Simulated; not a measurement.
Data sheet: SiO$_{2}$ (DFT)

SiO2:
```yaml
crystal:
  lattice:
    - [-4.46976, 4.46976, 2.61603]
    - [4.46976, -4.46976, 2.61603]
    - [4.46976, 4.46976, -2.61603]
  atoms:
    - { symbol: Si, position: [0.17696, 0.17696, 0.35392] }
    - { symbol: Si, position: [0.82304, 0.82304, 0.64608] }
    - { symbol: Si, position: [0.17696, 0.82304, 0.00000] }
    - { symbol: Si, position: [0.82304, 0.17696, 0.00000] }
    - { symbol: O, position: [0.50000, 0.50000, 0.50000] }
    - { symbol: O, position: [0.50000, 0.00000, 0.00000] }
    - { symbol: O, position: [0.00000, 0.00000, 0.50000] }
    - { symbol: O, position: [0.00000, 0.50000, 0.00000] }
    - { symbol: O, position: [0.00000, 0.20885, 0.20885] }
    - { symbol: O, position: [0.00000, 0.79115, 0.79115] }
    - { symbol: O, position: [0.20885, 0.00000, 0.20885] }
    - { symbol: O, position: [0.79115, 0.00000, 0.79115] }
```

Space group I4/mmm (No. 139); conventional cell a = b = 8.940 Å, c = 5.232 Å, α = β = γ = 90.00°.

Method: r²SCAN in a plane-wave PAW code. Structure relaxed to zero pressure with the same functional. Other levels are named where they apply.

### Cell and energy

```yaml
volume_per_atom: 17.42 Å³
density: 1.91 g/cm³
Formation energy from the elements (no fitted shifts): -2.97 eV/atom
```

### Electronic structure

```yaml
band_gap: 6.08 eV (smallest direct gap 6.08 eV)
valence_band_maximum: at M
conduction_band_minimum: at Γ
electron_effective_mass: 0.61 mₑ (isotropic)
HSE06 gap on the r²SCAN cell: 7.14 eV
```

### Mechanics

```yaml
Bulk modulus (Birch–Murnaghan fit): 137 GPa
Pressure derivative B′: 2.9
Elastic constants (relaxed ions, GPa): C11 = 134, C12 = 149, C13 = 113, C33 = 248, C44 = 50.6, C66 = 39.7
mechanical_stability: unstable (C has a negative eigenvalue)
```

### Dielectric response

```yaml
Electronic dielectric constant ε∞ (DFPT): 1.97 (xx = yy), 1.97 (zz)
Born charges (a third of the trace): Si +3.43, O -1.74 to -1.69 e
```

### Phonons

```yaml
Highest zone-centre frequency (without LO–TO term): 1248 cm⁻¹
zone_centre_stability: unstable, softest mode 85i cm⁻¹
```

### Charges

```yaml
bader_charges: Si +3.38, O -1.69 e
```

The workflow started from a Materials Project entry (that database holds measured and hypothetical structures alike); the Crystallography Open Database copy checked does not list it. It is not the phase usual at ambient conditions (space group No. 92, 152, 154). The cell was relaxed with r²SCAN under the symmetry of its start. The references are the lowest solids computed at this level, not always the standard phases (solids in place of the gases).

Potentials: the earlier of the program's two PAW sets. The files were generated under PBE; for other functionals the program regenerates the frozen cores, and for LDA and PBEsol the local potential too.
